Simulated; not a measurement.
Input, command and steps of a relaxation.

```yaml
crystal:
  lattice:
    - [4.0638740277, 0.0, 0.0]
    - [0.0, 4.0638740277, 0.0]
    - [0.0, 0.0, 4.0221030747]
  atoms:
    - { symbol: Ta, position: [0.0, 0.5, 0.5] }
    - { symbol: Ta, position: [0.5, 0.0, 0.5] }
    - { symbol: Ta, position: [0.5, 0.5, 0.0] }
    - { symbol: Re, position: [0.0, 0.0, 0.0] }
basis:
  ecutwfc: 420
kpoints:
  mp_grid: { grid: [4, 4, 4] }
hamiltonian:
  xc: pbe
scf:
  occupations: { method: gaussian, width: 0.1 }
  lower_state_search: "off"
output:
  forces: true
  stress: true
  eigenvalues: true
relax:
  adjacent_minimum: "off"
  f_tol: 0.04
  max_steps: 70
  cell: { stress_tol: 0.4 }
```

```bash
dft run input.yaml --threads 1 --pin off --max-ram 2560MiB --backend cpu --events-out ev --progress --plain --runs-dir out
```

Computed with DFT PBE, scalar-relativistic, plane waves, PAW.

Of 11 frames 10 are shown, positions in Å and forces in eV/Å; the SCF threshold varies from step to step. Steps run on the plane waves of an earlier cell, with a Pulay correction in the pressure. The basis is chosen afresh for the last frame, the zero of the energies, and at times for earlier ones too; energy and pressure step there, also at an unchanged geometry. Here that happened at step 11 (-4 meV/atom, 0.2 GPa); the frames before carry an error of that size.

```xyz
4
Lattice="4.0639 0.0000 0.0000 0.0000 4.0639 0.0000 0.0000 0.0000 4.0221" Properties=species:S:1:pos:R:3:forces:R:3 pbc="T T T" step=1 free_energy_over_end_meV_per_atom=463.68 pressure_GPa=17.53
Ta    0.0000    2.0319    2.0111    0.0000    0.0000    0.0000
Ta    2.0319    0.0000    2.0111    0.0000    0.0000    0.0000
Ta    2.0319    2.0319    0.0000    0.0000    0.0000    0.0000
Re    0.0000    0.0000    0.0000    0.0000    0.0000    0.0000
4
Lattice="4.2620 0.0000 0.0000 0.0000 4.2620 0.0000 0.0000 0.0000 4.1913" Properties=species:S:1:pos:R:3:forces:R:3 pbc="T T T" step=2 free_energy_over_end_meV_per_atom=461.32 pressure_GPa=-13.83
Ta    0.0000    2.1310    2.0957    0.0000    0.0000    0.0000
Ta    2.1310    0.0000    2.0957    0.0000    0.0000    0.0000
Ta    2.1310    2.1310    0.0000    0.0000    0.0000    0.0000
Re    0.0000    0.0000    0.0000    0.0000    0.0000    0.0000
4
Lattice="4.1827 0.0000 0.0000 0.0000 4.1827 0.0000 0.0000 0.0000 4.0893" Properties=species:S:1:pos:R:3:forces:R:3 pbc="T T T" step=3 free_energy_over_end_meV_per_atom=402.31 pressure_GPa=-1.55
Ta    0.0000    2.0913    2.0446    0.0000    0.0000    0.0000
Ta    2.0913    0.0000    2.0446    0.0000    0.0000    0.0000
Ta    2.0913    2.0913    0.0000    0.0000    0.0000    0.0000
Re    0.0000    0.0000    0.0000    0.0000    0.0000    0.0000
4
Lattice="4.1938 0.0000 0.0000 0.0000 4.1938 0.0000 0.0000 0.0000 4.0282" Properties=species:S:1:pos:R:3:forces:R:3 pbc="T T T" step=4 free_energy_over_end_meV_per_atom=396.37 pressure_GPa=0.44
Ta    0.0000    2.0969    2.0141    0.0000    0.0000    0.0000
Ta    2.0969    0.0000    2.0141    0.0000    0.0000    0.0000
Ta    2.0969    2.0969    0.0000    0.0000    0.0000    0.0000
Re    0.0000    0.0000    0.0000    0.0000    0.0000    0.0000
4
Lattice="4.2331 0.0000 0.0000 0.0000 4.2331 0.0000 0.0000 0.0000 3.9452" Properties=species:S:1:pos:R:3:forces:R:3 pbc="T T T" step=5 free_energy_over_end_meV_per_atom=377.16 pressure_GPa=0.26
Ta    0.0000    2.1166    1.9726    0.0000    0.0000    0.0000
Ta    2.1166    0.0000    1.9726    0.0000    0.0000    0.0000
Ta    2.1166    2.1166    0.0000    0.0000    0.0000    0.0000
Re    0.0000    0.0000    0.0000    0.0000    0.0000    0.0000
4
Lattice="4.4040 0.0000 0.0000 0.0000 4.4040 0.0000 0.0000 0.0000 3.5531" Properties=species:S:1:pos:R:3:forces:R:3 pbc="T T T" step=7 free_energy_over_end_meV_per_atom=121.01 pressure_GPa=1.38
Ta    0.0000    2.2020    1.7766    0.0000    0.0000    0.0000
Ta    2.2020    0.0000    1.7766    0.0000    0.0000    0.0000
Ta    2.2020    2.2020    0.0000    0.0000    0.0000    0.0000
Re    0.0000    0.0000    0.0000    0.0000    0.0000    0.0000
4
Lattice="4.5015 0.0000 0.0000 0.0000 4.5015 0.0000 0.0000 0.0000 3.3575" Properties=species:S:1:pos:R:3:forces:R:3 pbc="T T T" step=8 free_energy_over_end_meV_per_atom=22.71 pressure_GPa=3.25
Ta    0.0000    2.2508    1.6787    0.0000    0.0000    0.0000
Ta    2.2508    0.0000    1.6787    0.0000    0.0000    0.0000
Ta    2.2508    2.2508    0.0000    0.0000    0.0000    0.0000
Re    0.0000    0.0000    0.0000    0.0000    0.0000    0.0000
4
Lattice="4.5977 0.0000 0.0000 0.0000 4.5977 0.0000 0.0000 0.0000 3.2439" Properties=species:S:1:pos:R:3:forces:R:3 pbc="T T T" step=9 free_energy_over_end_meV_per_atom=4.33 pressure_GPa=0.98
Ta    0.0000    2.2989    1.6220    0.0000    0.0000    0.0000
Ta    2.2989    0.0000    1.6220    0.0000    0.0000    0.0000
Ta    2.2989    2.2989    0.0000    0.0000    0.0000    0.0000
Re    0.0000    0.0000    0.0000    0.0000    0.0000    0.0000
4
Lattice="4.6037 0.0000 0.0000 0.0000 4.6037 0.0000 0.0000 0.0000 3.2512" Properties=species:S:1:pos:R:3:forces:R:3 pbc="T T T" step=10 free_energy_over_end_meV_per_atom=4.17 pressure_GPa=-0.16
Ta    0.0000    2.3018    1.6256    0.0000    0.0000    0.0000
Ta    2.3018    0.0000    1.6256    0.0000    0.0000    0.0000
Ta    2.3018    2.3018    0.0000    0.0000    0.0000    0.0000
Re    0.0000    0.0000    0.0000    0.0000    0.0000    0.0000
4
Lattice="4.6037 0.0000 0.0000 0.0000 4.6037 0.0000 0.0000 0.0000 3.2512" Properties=species:S:1:pos:R:3:forces:R:3 pbc="T T T" step=11 free_energy_over_end_meV_per_atom=0.00 pressure_GPa=0.06
Ta    0.0000    2.3018    1.6256    0.0000    0.0000    0.0000
Ta    2.3018    0.0000    1.6256    0.0000    0.0000    0.0000
Ta    2.3018    2.3018    0.0000    0.0000    0.0000    0.0000
Re    0.0000    0.0000    0.0000    0.0000    0.0000    0.0000
```

The start puts this composition into another compound's structure type, which needn't suit it. At the end the space group is P4/mmm (tolerance 0.05 Å).

Time: 21 s on 1 thread of Arm Neoverse V2, with other jobs on the host, peak memory 0.35 GiB.

The k mesh is coarse. Spin–orbit coupling is left out, which can shift energies with elements as heavy as these.